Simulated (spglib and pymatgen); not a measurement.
# Rb$_{2}$InAgCl$_{6}$ in Fm-3m

Space group Fm-3m (No. 225); a = b = c = 10.566 Å, α = β = γ = 90.00°

| atom | site | symmetry | x | y | z |
|---|---|---|---|---|---|
| Rb | 8c | -43m | 0.2500 | 0.2500 | 0.2500 |
| In | 4a | m-3m | 0.0000 | 0.0000 | 0.0000 |
| Ag | 4b | m-3m | 0.5000 | 0.5000 | 0.5000 |
| Cl | 24e | 4m.m | 0.0000 | 0.0000 | 0.2420 |

**Question.** Decompose the zone-centre vibrations into irreducible representations and say which are IR or Raman active.

**Answer.** Point group m-3m, 10 atoms in the primitive cell, 30 modes. Γ = A1g + Eg + T1g + 2T2g + 5T1u + T2u. Acoustic: T1u. IR active: 4T1u. Raman active: A1g + Eg + 2T2g. Silent: T1g + T2u. (Labels as in phonopy's character tables, standard setting.)

**Question.** Which tensor components does the point group allow?

**Answer.** 
- Point group = m-3m
- Centre of inversion = yes
- Chiral (Sohncke) group = no
- Spontaneous polarisation = forbidden
- Dielectric tensor = 1 independent; non-zero ε11, ε22, ε33
- Piezoelectric tensor = all zero
- Elastic tensor = 3 independent; non-zero C11, C12, C13, C22, C23, C33, C44, C55, C66

(Cartesian frame: a along x, b in the xy plane; Voigt indices.)

Structure: Materials Project mp-1111634, relaxed with DFT. Analysis: spglib and pymatgen, 0.01 Å.
